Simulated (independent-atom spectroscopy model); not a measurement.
# Angle-resolved photoemission from 1.7 nm TiN on GaAs

Model calculation of the angle-resolved photoelectron peak ratio of a uniform film on a substrate, with effective attenuation lengths from TPP-2M inelastic mean free paths (nominal band gaps) corrected for elastic scattering by the single-scattering albedo, Dirac-Hartree-Slater cross sections, magic-angle geometry in the dipole approximation. Angles are from the surface normal. Film TiN (5 g/cm³) on GaAs (5.32 g/cm³), photon energy 1486.7 eV, peaks Ti 2p3/2 (film) and Ga 2p3/2 (substrate).

Attenuation lengths: 1.67 nm for the film peak in the film, 0.714 nm for the substrate peak in the film and 0.826 nm in the substrate.

The ratio is R = R∞·[1 − exp(−d/(L_f cos θ))]/exp(−d/(L_s cos θ)), with L_f and L_s the first two lengths and R∞ = 1.064 the ratio of the bulk signals, which holds the third.

```csv
emission angle (°),film/substrate ratio
0,7.33
10,7.67
20,8.85
30,11.5
40,17.5
45,23.5
50,34.3
55,56.0
```
